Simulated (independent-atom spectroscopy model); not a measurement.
Sc₃IrC₄: electron backscattering and penetration

Material: Sc₃IrC₄, density 6.732 g/cm³ (from a cell in the Crystallography Open Database). Simulated by single-scattering Monte Carlo in a thick homogeneous target (6000 tracks per energy, so values carry statistical noise): Dirac partial-wave elastic cross sections of free atoms and continuous slowing down by the Joy-Luo formula, without straggling or secondary electrons. Tracks are followed down to 3 % of the beam energy or 100 eV, whichever is larger.

Input settings:

```yaml
task: "sem"
elements: ["Sc", "Ir", "C"]
counts: [3, 1, 4]
density: 6.732   # g/cm^3
beam_energy: [7, 20, 25]   # keV
tilt: 0   # deg
```

Beam tilt 0° from the normal.

```tsv
beam (keV)	backscatter coefficient	mean exit energy / beam energy	depth holding 99 % of tracks (nm)	median deposition depth (nm)	radius holding 90 % of exits (nm)
7	0.32	0.71	270	81	130
20	0.34	0.72	1400	430	780
25	0.35	0.73	2000	610	1100
```

Run: 1.7 s of CPU time on 1 thread of Intel(R) Xeon(R) Processor @ 2.60GHz (shared host), peak memory 0.87 GiB.
